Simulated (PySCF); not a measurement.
## Data sheet of H3BN+ (SMILES B=[NH2+])

| quantity | value | level | conditions |
|---|---|---|---|
| highest occupied level | -16.68 eV | B3LYP/def2-TZVPD, PySCF | [1] |
| highest occupied level | -18.38 eV | M06-2X/def2-TZVPD, PySCF | [2] |
| highest occupied level | -15.57 eV | PBE/def2-TZVPD, PySCF | [2] |
| highest occupied level | -15.79 eV | r2SCAN/def2-TZVPD, PySCF | [1] |
| highest occupied level | -15.82 eV | r2SCAN/def2-TZVPD, PySCF | [2] |
| mean static polarisability | 17.4 bohr³ | B3LYP/def2-TZVPD, PySCF | [1] |
| mean static polarisability | 17.2 bohr³ | M06-2X/def2-TZVPD, PySCF | [2] |
| mean static polarisability | 17.6 bohr³ | PBE/def2-TZVPD, PySCF | [2] |
| mean static polarisability | 17.3 bohr³ | r2SCAN/def2-TZVPD, PySCF | [2] |
| mean static polarisability | 17.4 bohr³ | r2SCAN/def2-TZVPD, PySCF | [1] |
| orbital gap | 7.57 eV | B3LYP/def2-TZVPD, PySCF | [1] |
| orbital gap | 10.71 eV | M06-2X/def2-TZVPD, PySCF | [2] |
| orbital gap | 5.61 eV | PBE/def2-TZVPD, PySCF | [2] |
| orbital gap | 6.36 eV | r2SCAN/def2-TZVPD, PySCF | [1] |
| orbital gap | 6.40 eV | r2SCAN/def2-TZVPD, PySCF | [2] |

[1] gas phase, geometry TPSSh-D3(BJ)/def2-TZVP. [2] gas phase, geometry PBE0-D3(BJ)/def2-TZVP.

Each value carries the errors of the level beside it; levels differ from row to row.
